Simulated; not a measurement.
## InP and its competing phases

Level of theory: DFT PBE, scalar-relativistic, plane waves, PAW. Settings: cutoff 420 eV, Γ-centred meshes spaced at most about 0.3 Å⁻¹ (2π included), Gaussian smearing. No spin polarisation.

The zero of energy is the elements' standard structures at the same level; no fitted shifts are applied. The references include black phosphorus.

Temperature and zero-point effects are left out. The reference form of P is held partly by dispersion forces, which this level lacks.

The competitors are the elements and 2 reference phases of this chemical system (from databases or known types: InP, InP3), relaxed at the same level; other known phases may be missing.

The candidate was reached from: 4-connected net, two elements alternating.

```
CELL_PARAMETERS angstrom
6.63120 0.00000 0.00000
-3.31560 5.74279 0.00000
0.00000 0.00000 4.06575
ATOMIC_POSITIONS crystal
In 0.62029 0.00000 0.66667
In 0.00000 0.62029 0.33333
In 0.37971 0.37971 0.00000
P 0.37607 0.00000 0.16667
P 0.00000 0.37607 0.83333
P 0.62393 0.62393 0.50000
```

Question: Where does it stand against these competitors?

Answer: Not the lowest form: another structure of the same formula lies lower. Its formation energy is -0.123 eV/atom. The lowest competing phase at this composition is this:

| phase | space group | source | share of atoms | ΔE_f (eV/atom) |
| --- | --- | --- | --- | --- |
| InP | F-43m (No. 216) | Materials Project | 1.0000 | -0.245 |

The candidate lies 122 meV/atom above this phase. The candidate matches no cell in the subsets of the Crystallography Open Database and the Materials Project at hand. It is metastable at best. Whether it is a true minimum wasn't tested by phonons.
